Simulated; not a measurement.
## From formation energies to a reaction energy: Ge3B2C3

Computed with an electronic-structure code, DFT PBE, scalar-relativistic, plane waves, PAW. All cells share a 420 eV cutoff and Γ-centred k meshes spaced about 0.3 Å⁻¹ or finer (0.25 for metals, 2π included). No spin polarisation.

Formation energies are uncorrected and refer to the elements' standard structures at the same level.

All energies are static (0 K, no zero-point motion). The reference form of C is held partly by dispersion forces, which this level lacks.

A trial structure of Ge3B2C3 (reached from: V2O3F3 type (P1), changed on relaxing; relaxed: space group C2 (No. 5), a = 8.531 Å, b = 4.896 Å, c = 5.937 Å, β = 115.8°) has a formation energy of 0.403 eV/atom. At its composition the lowest mixture among the elements and 3 reference phases computed alike (others may be missing) consists of these:

| phase | source | ΔE_f (eV/atom) |
| --- | --- | --- |
| Ge (solid) | element | -0.003 |
| C (solid) | element | 0.000 |
| B4C (Cm) | Materials Project | -0.100 |

The lowest database cell of Ge (-0.003) lies slightly below the reference, hence the non-zero entry.

Problem. Write the balanced decomposition and find its energy per atom, per formula unit and per mole of formula units.

Solution. Balancing Ge, B and C gives 2 Ge3B2C3 → 6 Ge + 5 C + B4C. The left side holds 16 atoms, and the products take 6/16 (Ge), 5/16 (C) and 5/16 (B4C) of them. The mixture therefore lies at 6/16 × (-0.003) + 5/16 × (0.000) + 5/16 × (-0.100) = -0.032 eV/atom. The reaction energy is -0.032 − (0.403) = -0.435 eV/atom. Times 8 atoms that is -3.480 eV per Ge3B2C3, and times 96.485 it is -336 kJ per mole of Ge3B2C3. Decomposition is downhill, so the trial structure is unstable against this mixture.
